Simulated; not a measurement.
An input:

Input:
```yaml
crystal:
  lattice:
    - [-2.4144965178, 3.8347717756, 5.0623173784]
    - [2.4144965178, -3.8347717756, 5.0623173784]
    - [2.4144965178, 3.8347717756, -5.0623173784]
  atoms:
    - { symbol: Bi, position: [0.0, 0.0, 0.0] }
    - { symbol: Ba, position: [0.719378154, 0.219378154, 0.5] }
    - { symbol: Ba, position: [0.280621846, 0.780621846, 0.5] }
    - { symbol: Sb, position: [0.7027197433, 0.5, 0.2027197433] }
    - { symbol: Sb, position: [0.2972802567, 0.5, 0.7972802567] }
kpoints:
  mp_grid: { grid: [10, 10, 10] }
  band_path:
    path:
      - [[0.0, 0.0, 0.0], [0.5, 0.5, -0.5], [0.3068714677, 0.6931285323, -0.3068714677]]  # Γ-X-F_2
      - [[-0.3068714677, 0.3068714677, 0.3068714677], [0.0, 0.0, 0.0], [0.3934565275, -0.3934565275, 0.3934565275]]  # Σ_0-Γ-Y_0
      - [[0.6065434725, 0.3934565275, -0.3934565275], [0.5, 0.5, -0.5]]  # U_0-X
      - [[0.0, 0.0, 0.0], [0.0, 0.5, 0.0], [0.25, 0.25, 0.25], [0.5, 0.0, 0.0], [0.0, 0.0, 0.0], [0.0, 0.0, 0.5], [0.25, 0.25, 0.25]]  # Γ-R-W-S-Γ-T-W
    npoints: 10
basis: { xc_grid: 2 }
hamiltonian:
  xc: pbe
  pseudopotentials: { kind: paw }
scf:
  n_extra_bands: 10
  convergence: { dr2_threshold: 0.0000000001 }
  occupations: { method: gaussian, width: 0.05 }
checkpoint: { write: metal.run }
output:
  forces: true
  stress: true
  eigenvalues: true
  cutoff_correction: 700 eV
  dos:
    e_range: [-15.0, 12.0]
    de: 0.05
    nscf_kmesh: { grid: [15, 15, 15] }
    projected: { site_lists: { cell: [Ba, Bi, Sb] } }
```

### Question
How many symmetry operations and irreducible k-points will the run report?

### Answer
8 operations, 171 of 1000 k-points.

### Question
With a cutoff of 420 eV, how many plane waves at Γ?

### Answer
3685.

It took around 6 core-minutes (rough) on shared server cores.

Space group Immm. The workflow started from an entry of the Crystallography Open Database (COD, 293 K). Whether it is the stable phase at ambient conditions was not checked. Symmetry was held in the PBE relaxation; whether a distortion lowers the energy is not shown. Scalar-relativistic: spin–orbit coupling is off unless named, which matters more the heavier the elements.

Potentials: the later of the program's two PAW sets.

The program is a plane-wave DFT code.
